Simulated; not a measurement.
A starting guess for P:

```yaml
crystal:
  lattice:
    - [1.65680, -5.23900, 0.00000]
    - [1.65680, 5.23900, 0.00000]
    - [0.00000, 0.00000, 4.37630]
  atoms:
    - { symbol: P, position: [0.39832, 0.60168, 0.58056] }
    - { symbol: P, position: [0.60168, 0.39832, 0.41944] }
    - { symbol: P, position: [0.89832, 0.10168, 0.91944] }
    - { symbol: P, position: [0.10168, 0.89832, 0.08056] }
```

**Question.** What pressure and largest force component does r²SCAN in a plane-wave PAW code find here?

**Answer.** 1.1 GPa and 0.19 eV/Å.

**Question.** Cell and atoms are relaxed under the start's symmetry. What changes?

**Answer.** The volume grows by 9.1 % and the energy changes by -11 meV/atom; space group Cmce. Structure at the end of this first relaxation, on a coarse k-mesh:
```yaml
crystal:
  lattice:
    - [1.65047, -5.50876, 0.00000]
    - [1.65047, 5.50876, 0.00000]
    - [0.00000, 0.00000, 4.55672]
  atoms:
    - { symbol: P, position: [0.40461, 0.59539, 0.58846] }
    - { symbol: P, position: [0.59539, 0.40461, 0.41154] }
    - { symbol: P, position: [0.90461, 0.09539, 0.91154] }
    - { symbol: P, position: [0.09539, 0.90461, 0.08846] }
```

Symmetry was held in the r²SCAN relaxation. A crystal of weakly bound layers computed without a dispersion correction: the cell and the soft elastic constants depend strongly on that.

Potentials: the earlier of the program's two PAW sets. The files were generated under PBE; for other functionals the program regenerates the frozen cores, and for LDA and PBEsol the local potential too.
